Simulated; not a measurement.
NbAs in space group I4_1md (No. 109; Nb on 4a, As on 4a) is relaxed with DFT-PBEsol with PAW potentials. What lattice parameters of the conventional cell result?

a = 3.439 Å, c = 11.595 Å.

Give the free coordinates with the occupied sites.

In one choice of origin and axes:

```csv
atom,site,symmetry,x,y,z
Nb,4a,2mm.,0.0000,0.0000,0.7492
As,4a,2mm.,0.0000,0.0000,0.1678
```

Is it a metal or does it have a gap at this level?

No gap at this level.

The PBEsol relaxation kept the symmetry of its start; of distortions, only those at the zone centre were tested. No spin polarisation was allowed. A small band overlap can be real or an error of a semilocal functional. Scalar-relativistic: spin–orbit coupling is off unless named, which matters more the heavier the elements.

Potentials: the earlier of the program's two PAW sets. The files were generated under PBE; for other functionals the program regenerates the frozen cores, and for LDA and PBEsol the local potential too.
